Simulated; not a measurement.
AlCo:
```xyz
4
Lattice="2.8417 0.0000 0.0000 0.0000 2.8417 0.0000 0.0000 0.0000 5.6128" Properties=species:S:1:pos:R:3 pbc="T T T"
Al     0.0000     0.0000     4.2096
Co     1.4208     1.4208     0.0000
Al     0.0000     0.0000     1.4032
Co     1.4208     1.4208     2.8064
```
The run is spin-polarised; directions of the spins, atom by atom: 0 ↑ 0 ↓.

Relaxed with r²SCAN.

**Question.** Give the Bader charges and basin volumes of the independent atoms, r²SCAN (plane waves, PAW).

**Answer.** 

```json
[
 {"atom": "Al1", "Bader charge (e)": "+2.04", "Bader volume (Å³)": "4.9"},
 {"atom": "Co2", "Bader charge (e)": "-2.04", "Bader volume (Å³)": "17.8"}
]
```

Space group P4/mmm (nearly CsCl type). The cell lies within 0.08 Å of space group Pm-3m (CsCl type), so the lower symmetry may be a remainder of the relaxation or due to the spin order. Symmetry was held in the r²SCAN relaxation, as lowered by the spin order. The final state is antiferromagnetic, chosen from 3 collinear starts compared on coarse meshes (ties went to the first, and starts can fall back to one state), not a proven ground state. Real, well-ordered CoAl is cubic and has no magnetic order, so the moments on Co are a miss of r²SCAN, which tends to overmagnetise metals. Other orbital occupations within this spin state were not tried.

Potentials: the later of the program's two PAW sets.
